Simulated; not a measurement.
A run. Input:

Input:
```yaml
crystal:
  lattice:
    - [2.9875115875, 0.0, 0.0]
    - [0.0, 2.9875115875, 0.0]
    - [0.0, 0.0, 2.9875115875]
  atoms:
    - { symbol: Mn, position: [0.0, 0.0, 0.0] }
    - { symbol: Rh, position: [0.5, 0.5, 0.5] }
kpoints:
  mp_grid: { grid: [14, 14, 14] }
  band_path:
    path:
      - [[0.0, 0.0, 0.0], [0.0, 0.5, 0.0], [0.5, 0.5, 0.0], [0.0, 0.0, 0.0], [0.5, 0.5, 0.5], [0.0, 0.5, 0.0]]  # Γ-X-M-Γ-R-X
      - [[0.5, 0.5, 0.5], [0.5, 0.5, 0.0]]  # R-M
    npoints: 18
basis: { xc_grid: 2 }
hamiltonian:
  xc: pbesol
  pseudopotentials: { kind: paw }
magnetization: { spin_polarized: true }
scf:
  n_extra_bands: 11
  convergence: { dr2_threshold: 0.0000000001 }
  occupations: { method: gaussian, width: 0.1 }
checkpoint: { write: metal.run }
output:
  forces: true
  stress: true
  eigenvalues: true
  cutoff_correction: 700 eV
  dos:
    e_range: [-15.0, 12.0]
    de: 0.05
    nscf_kmesh: { grid: [21, 21, 21] }
    projected: { site_lists: { cell: [Mn, Rh] } }
```

Output (shortened):

```
Pseudopotential: Mn, paw, valence charge 15
Pseudopotential: Rh, paw, valence charge 17
Functional definition: PBEsol
Crystal: 2 atoms, lattice volume = 26.664 Å³
Basis set: ecut = 420 eV, 485 PW (Γ), exchange–correlation on 40×40×40 points (8 copies of the dense FFT grid, shifted against one another)
Bands: 27, of which v1, the nominal top of the filled ones, is band 16 counted from 1 (15 counted from 0)
Symmetry: 48 space group operations
Space group: Pm-3m (ITA 221), of the structure as read, at distance tolerance 3.0e-5 Å
k-points: 120 of 2744
SCF iter   1: F=—  HF=-10208.636458 eV  |F-HF|=—  |Δ(HF+E_count)|=         —  Δρ=6.74e-2 (↑5.16e-2 ↓6.74e-2)  dr2=3.35e0  dr2_m=1.26e-1  M=3.911 μB ∫|m|=3.925 μB  β_m=0.30  ethr=3.10e-3  ⟨swp⟩=4.7  Hψ=25387  notcnv=0  defer=29
Mixer restart at iter 1: flushing history
preconditioner: auto → none
SCF iter   2: F=—  HF=-10207.684976 eV  |F-HF|=—  |Δ(HF+E_count)|=   9.51e-1  Δρ=4.27e-2 (↑2.95e-2 ↓4.27e-2)  dr2=1.25e0  dr2_m=8.17e-2  M=3.956 μB ∫|m|=3.977 μB  β_m=0.48  ethr=3.10e-3  ⟨swp⟩=2.0  Hψ=9940  notcnv=0  defer=1117
SCF iter   3: F=—  HF=-10207.683242 eV  |F-HF|=—  |Δ(HF+E_count)|=   1.73e-3  Δρ=2.31e-2 (↑2.31e-2 ↓2.15e-2)  dr2=5.13e-1  dr2_m=9.05e-3  M=4.024 μB ∫|m|=4.056 μB  β_m=0.40  ethr=3.10e-3  ⟨swp⟩=2.5  Hψ=10153  notcnv=0  defer=1117
SCF iter   4: F=—  HF=-10207.583326 eV  |F-HF|=—  |Δ(HF+E_count)|=   9.99e-2  Δρ=1.54e-2 (↑1.54e-2 ↓7.89e-3)  dr2=2.78e-2  dr2_m=2.53e-2  M=4.036 μB ∫|m|=4.073 μB  β_m=0.52  ethr=1.60e-3  ⟨swp⟩=2.2  Hψ=10002  notcnv=0  defer=1095
SCF iter   5: F=—  HF=-10207.643170 eV  |F-HF|=—  |Δ(HF+E_count)|=   5.98e-2  Δρ=6.23e-3 (↑6.23e-3 ↓2.00e-3)  dr2=9.30e-3  dr2_m=2.77e-3  M=4.047 μB ∫|m|=4.087 μB  β_m=0.76  ethr=8.69e-5  ⟨swp⟩=2.9  Hψ=11486  notcnv=0  defer=1095
SCF iter   6: F=—  HF=-10207.651905 eV  |F-HF|=—  |Δ(HF+E_count)|=   8.73e-3  Δρ=1.31e-3 (↑1.31e-3 ↓8.34e-4)  dr2=8.38e-4  dr2_m=9.37e-5  M=4.047 μB ∫|m|=4.090 μB  β_m=0.79  ethr=2.91e-5  ⟨swp⟩=2.4  Hψ=9287  notcnv=0  defer=1095
SCF iter   7: F=—  HF=-10207.652295 eV  |F-HF|=—  |Δ(HF+E_count)|=   3.90e-4  Δρ=2.90e-4 (↑1.17e-4 ↓2.90e-4)  dr2=1.56e-5  dr2_m=9.43e-6  M=4.046 μB ∫|m|=4.090 μB  β_m=0.89  ethr=2.62e-6  ⟨swp⟩=2.0  Hψ=8245  notcnv=0  defer=1095
SCF iter   8: F=—  HF=-10207.652310 eV  |F-HF|=—  |Δ(HF+E_count)|=   1.56e-5  Δρ=7.80e-5 (↑7.80e-5 ↓6.47e-5)  dr2=5.66e-6  dr2_m=2.19e-7  M=4.046 μB ∫|m|=4.090 μB  β_m=0.79  ethr=4.89e-8  ⟨swp⟩=2.1  Hψ=8658  notcnv=0  defer=1095
SCF iter  13: F=-10207.652310 eV  HF=-10207.652310 eV  |F-HF|=7.28e-12  |Δ(HF+E_count)|=  3.64e-12  Δρ=7.79e-8 (↑4.77e-8 ↓7.79e-8)  dr2=6.01e-12  dr2_m=8.73e-14  M=4.046 μB ∫|m|=4.090 μB  ethr=1.00e-12  ⟨swp⟩=7.7  Hψ=29582  notcnv=0
SCF 1 converged in 13 iterations: F = -10207.652310 eV  dr2 = 6.01e-12
NSCF: frozen V_eff on 110 k-points
NSCF: frozen V_eff on 286 k-points
SCF converged after 13 iterations
Magnetization: 4.0461 μB (18.0230 up, 13.9770 down)
Absolute magnetization: 4.0897 μB (∫|ρ↑−ρ↓|, with the PAW one-centre terms)
Spin contamination: 0.0964 ħ² per cell (⟨S²⟩ above its minimum at these occupations)
Per-site moments (μB) at R_I (Å): [(3.3522824877770985, 1.067245133161093), (0.5728739764748491, 1.067245133161093)]
Free energy (F): -10207.652310 eV
Harris-Foulkes:  -10207.652310 eV  (|F-HF|=7.28e-12)
Internal energy: -10207.644484 eV  (E = F + TS)
E sigma→0 (E₀):  -10207.648397 eV
Entropy (-TS):   -0.007826 eV (-3.913 meV/atom)
Estimated correction to a cutoff of 700 eV: -0.004795 eV
Fermi energy:    19.552818 eV
--- Per-component energies (eV) ---
  E_band       = -297.694093
  E_kinetic    = 876.620802
  E_local      = -3333.542945  (includes V_loc(G=0)·N_el)
  E_nonlocal   = 603.382563
  E_hartree    = 1274.996274
  E_xc         = -333.400269
  E_vxc        = -422.937143  (∫ρ·V_xc dr)
  E_paw        = -4795.864271  (= ΣΔE_a)
  E_vpaw       = -571.210672  (= ΣTr[D̂ρ^β])
  E_aug_tail   = 0.000771  (compensation charges beyond the density's cutoff)
  E_ewald      = -4500.283259
  E_core_change = 0.445850  (= ΣΔE_core)
  E_smearing   = -0.007826  (= −TS)
  E_closure    = 0.000000  (closes the sum)
  Σ components = -10207.652310   (vs F -10207.652310, Δ=0.00e0)
  [band-id]    e_kinetic+e_local+e_nonlocal+2·e_hartree+e_vxc+e_vpaw+e_augmentation_tail = -297.694076   (vs E_band -297.694093, Δ=1.75e-5)
--- Forces (eV/Å), atoms counted from 1 ---
  atom   1  Mn     0.00000000     0.00000000     0.00000000
  atom   2  Rh     0.00000000     0.00000000     0.00000000
  max |Σ_I F_I| component: 0.0 eV/Å
--- Stress (GPa, compression-positive) ---
        0.010575       0.000000       0.000000
        0.000000       0.010575       0.000000
        0.000000       0.000000       0.010575
  P = ⅓ Tr σ = 0.0106 GPa (0.106 kbar)
--- Band table (eV; the first three rows and the last of 240) ---
  k-point 0 ↑: bands = ["-61.0623", "-59.0490", "-29.9054", "-29.9054", "-29.9054", "-26.9072", "-26.9072", "-26.9072", "11.2656", "13.8751", "13.8751", "16.7426", "16.7426", "16.7426", "18.4455", "18.4455", "19.8977", "19.8977", "19.8977", "28.3063", …
  k-point 1 ↑: bands = ["-61.0619", "-59.0487", "-29.9077", "-29.9046", "-29.9046", "-26.9147", "-26.9074", "-26.9074", "11.3696", "13.9236", "13.9401", "16.7407", "16.7407", "16.7774", "18.3819", "18.4704", "19.7651", "19.7651", "19.8539", "27.7836", …
  k-point 2 ↑: bands = ["-61.0608", "-59.0480", "-29.9141", "-29.9024", "-29.9024", "-26.9357", "-26.9080", "-26.9080", "11.6746", "14.0677", "14.1248", "16.7392", "16.7392", "16.8807", "18.1952", "18.5426", "19.4154", "19.4154", "19.7257", "26.5433", …
  k-point 119 ↓: bands = ["-58.5485", "-57.3590", "-26.5481", "-26.5481", "-26.5481", "-26.3345", "-26.3345", "-26.3345", "15.5600", "15.5600", "15.5600", "18.5366", "18.5366", "18.5366", "19.9389", "19.9389", "22.1629", "22.1629", "29.0024", "29.0024", …
```

Cost: very roughly 50 core-seconds on shared cores.

The first step of the workflow began from a Materials Project structure, measured or hypothetical; the Crystallography Open Database files this formula in space group No. 221, but the cells were not matched. Whether it is the stable phase at ambient conditions was not checked. Symmetry was held in the PBEsol relaxation; whether a distortion lowers the energy is not shown. The run started spin-polarised, with site moments that are not shown in the input. The final state is ferromagnetic, chosen from 5 collinear starts compared on coarse meshes (near-ties went to the first, and starts can fall back to one state), not a proven ground state: an antiferromagnetic doubled cell, q = (1 1 0)/2, came out marginally lower on those meshes. Spin–orbit coupling is left out wherever it is not named.

Potentials: the later of the program's two PAW sets.

The program is a plane-wave DFT code.
